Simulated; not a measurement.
ScTaN2 and its competing phases

Computed with an electronic-structure code, DFT PBE, scalar-relativistic, plane waves, PAW. Settings: cutoff 420 eV, Γ-centred meshes spaced at most about 0.3 Å⁻¹, and about 0.25 Å⁻¹ or finer for metals (2π included), Gaussian smearing. No spin polarisation.

Energies over the elements count from the elements' standard structures at the same level (N₂ as a molecule), with no fitted energy shifts.

These are static total energies at zero pressure. These runs have no spin–orbit coupling, which can matter for Ta.

The competitors are the elements and 10 reference phases of this chemical system (from databases or known types, among them ScTaN2, Ta2N, Ta3N, Ta3N5, Ta4N3, Ta4N5, Ta5N6, TaN), relaxed at the same level; some compounds that the Crystallography Open Database lists aren't among them, so the margin is a lower bound.

The candidate was reached from: random cell.

```xyz
4
Lattice="2.8940 -3.3224 0.0000 2.8940 3.3224 0.0000 0.0000 0.0000 3.2145" Properties=species:S:1:pos:R:3 pbc="T T T"
Sc    0.0000    0.0000    1.6072
Ta    2.8940    0.0000    0.0000
N     2.8940   -1.9440    0.0000
N     2.8940    1.9440    0.0000
```

Question: Is it stable, and against what?

Answer: Not the lowest form: another structure of the same formula lies lower. Its formation energy is -0.144 eV/atom. The lowest competing phase at this composition is this:

```json
{"phase": "ScTaN2", "space group": "P6_3/mmc (No. 194)", "source": "Materials Project", "share of atoms": "1.0000", "ΔE_f (eV/atom)": "-1.636"}
```

The candidate lies 1.49 eV/atom above this phase. Its margin to the true hull is at least that. The candidate matches no cell in the subsets of the Crystallography Open Database and the Materials Project at hand. The margin is far too high for a likely synthesis.
